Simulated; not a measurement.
# Polymorphs and borrowed structures of Li₂PtH₆

Li₂PtH₆ was placed in 5 structures, taken from a database of computed structures, borrowed from other compounds or built from prototypes, and relaxed with PBEsol and then r2SCAN+rVV10, symmetry kept. Energies are static, from a final single point; gaps are the least over its mesh and special points. Computed values for non-magnetic cells; some structures come from databases, others from prototypes and may be hypothetical.

```
                        start  ends in  volume (Å³/atom)  energy, r2SCAN+rVV10 (meV/atom)  gap, r2SCAN+rVV10 (eV)  shaken (PBEsol)
       Ce2Ge6Pd type (No. 38)     Amm2              8.13                              425                   metal       not tested
database cell Fm-3m (9 atoms)    Fm-3m              8.15                                0                    3.24       not tested
       Ti2Si6Mo type (No. 21)     Cmmm             14.49                               98                    3.63       not tested
       In2Ni6C type (No. 123)   P4/mmm              8.71                              396                   metal       not tested
       Yb2Ge6Pd type (No. 38)     Amm2              8.13                              425                   metal       not tested
```
Energies count from the lowest cell; the last column tells what a randomly displaced small cell does when relaxed without symmetry, which tests only the distortions that fit it.

Of the symmetric cells the lowest is the one started from database cell Fm-3m (9 atoms), which ends in Fm-3m (No. 225), 98 meV an atom below the next (Ti2Si6Mo type (No. 21)). Other structures, not tried here, could lie lower.

The start from Yb2Ge6Pd type (No. 38) relaxes into the same structure as Ce2Ge6Pd type (No. 38).

The cells in order of energy (the first three):
- database cell Fm-3m (9 atoms): Fm-3m, 8.15 Å³ an atom. Around Li lie 12 H at 2.35 Å; around H lie 1 Pt at 1.63 Å and 4 Li at 2.35 Å; around Pt lie 6 H at 1.63 Å.
- Ti2Si6Mo type (No. 21): Cmmm, 14.49 Å³ an atom. Li has 6 H at 1.99–2.14 Å; H has 1 Pt at 1.64 Å and 2 Li at 1.99 Å; H has 1 Pt at 1.64 Å and 2 Li at 2.14 Å; Pt has 6 H at 1.64 Å.
- In2Ni6C type (No. 123): P4/mmm, 8.71 Å³ an atom. Li has 4 H at 2.09 Å; H has 1 Pt at 1.65 Å; H has 2 Pt at 1.65 Å; H has 4 Li at 2.09 Å; Pt has 6 H at 1.65 Å.

The lowest symmetric cell:
```xyz
9
Lattice="0.0000 3.3226 3.3226 3.3226 0.0000 3.3226 3.3226 3.3226 0.0000" Properties=species:S:1:pos:R:3 pbc="T T T"
Li    4.9839    4.9839    4.9839
Li    1.6613    1.6613    1.6613
H     3.3226    3.3226    5.0145
H     3.3226    1.6307    3.3226
H     1.6307    3.3226    3.3226
H     3.3226    3.3226    1.6307
H     3.3226    5.0145    3.3226
H     5.0145    3.3226    3.3226
Pt    0.0000    0.0000    0.0000
```

Spin-orbit coupling is left out, which matters wherever the heavy atoms make up the band edges.

Wall-clock times with 9 atoms in the input: r2SCAN+rVV10 single point (5 runs), 2.2 to 20 s each; PBEsol relaxation (5 runs), 1.8 s to 1.7 min each; r2SCAN+rVV10 relaxation (5 runs), 7.6 to 76 s each. They ran on 4 threads of various AMD EPYC, Arm Neoverse and Intel Xeon processors. Launch command: `dft run input.yaml --threads 4 --pin off --max-ram 4608MiB --backend cpu --events-out ev --progress --plain --runs-dir out`. This isn't a like-for-like benchmark. The hosts were shared, and the program was a development build.
